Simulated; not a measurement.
K₂NaInP₂ in space group Ibam (No. 72; K on 8j, Na on 4a, In on 4b, P on 8j) under volume change, r²SCAN (plane waves, PAW), shape and atoms relaxed at each volume.

| V (Å³/atom) | E − E(relaxed) (meV/atom) | P (GPa) | gap on the k-mesh (eV) |
|---|---|---|---|
| 24.912 | 22.1 | 3.17 | 1.93 |
| 25.733 | 9.2 | 1.92 | 1.81 |
| 26.555 | 2.2 | 0.88 | 1.69 |
| 27.376 | 0.0 | 0.00 | 1.58 |
| 28.197 | 1.9 | -0.73 | 1.48 |
| 29.019 | 7.1 | -1.30 | 1.38 |
| 29.840 | 15.0 | -1.77 | 1.28 |

Problem. What does a third-order Birch–Murnaghan fit give for V₀, B₀ and B′?

Solution. V₀ = 27.38 Å³/atom, B₀ = 26.1 GPa, B′ = 5.4.

Problem. How does the gap respond to pressure near equilibrium?

Solution. dE_g/d ln V ≈ -3.6 eV, so dE_g/dP = −(dE_g/d ln V)/B₀ ≈ 140 meV/GPa (for the gap sampled on this mesh).

The workflow started from a Materials Project entry (that database holds measured and hypothetical structures alike); the Crystallography Open Database files this formula in space group No. 72, but the cells were not matched. Its standing as an ambient phase is unchecked. The cell was relaxed with r²SCAN under the symmetry of its start; its stability against distortions is not shown here. Scalar-relativistic: spin–orbit coupling is off unless named, which matters more the heavier the elements.

Potentials: the later of the program's two PAW sets.
